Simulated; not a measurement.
Bi₂Pd (space group C2/m)

```yaml
crystal:
  lattice:
    - [4.25149, 0.00000, 0.00000]
    - [-0.00343, 5.64631, 0.00000]
    - [-2.12239, -1.39062, 6.19418]
  atoms:
    - { symbol: Bi, position: [0.15672, 0.31575, 0.31249] }
    - { symbol: Bi, position: [0.84328, 0.68425, 0.68751] }
    - { symbol: Bi, position: [0.57343, 0.79258, 0.14655] }
    - { symbol: Bi, position: [0.42657, 0.20742, 0.85345] }
    - { symbol: Pd, position: [0.22402, 0.83158, 0.44827] }
    - { symbol: Pd, position: [0.77598, 0.16842, 0.55173] }
```

The slice is a (1 0 -1) plane (indices of the conventional cell) through the point (0.843, 0.684, 0.688) (fractional), spanned by u = [100] and v = [112] in vectors of this cell: u (4.25 Å) and v (12.72 Å, at 90° to u). It covers one period; positions are fractions (u, v).

These are PBEsol (plane waves to 420 eV, PAW, scalar-relativistic) values and carry that method's errors. k mesh 12×9×8. These are valence fields of a PAW run, semicore shells included where kept as valence: close to a nucleus they are smooth pseudo fields. Bi2Pd is run without spin polarisation. Bi2Pd was relaxed with its symmetry unable to fall. Spin-orbit coupling is left out, though Bi is heavy. The relaxation of Bi2Pd began in P-1 and ended in this group.

**Question.** Sketch the electron localisation function (ELF) on this plane as a map.

**Answer.** 
```
|+#*=-=*#|
|========|
| .-+++-.|
|  =*#*= |
|  =###= |
|=-:=*=:-|
|%#*. .*#|
|x*#=.=#*|
|x**=:=**|
|*+==#==+|
|---@x@--|
|:::%@%::|
|::-:-:-:|
|::=+++=:|
|.:*###*-|
| :#%*%#:|
|..+###+:|
|%#-:-:-#|
|+%#: :#%|
|x:#=.=#:|
```
Scale: ten equal steps from 0.07 (start of ' ') to 0.54 (end of '@'), in the order ' .:-=+*#%@'. Values: electron localisation function (ELF). The map has 8 points along u (one character each, u = 0 at the left) and 20 along v (v = 0 in the bottom row). Points within 0.5 Å of a nucleus are blanked (x), as the pseudised field means little there.
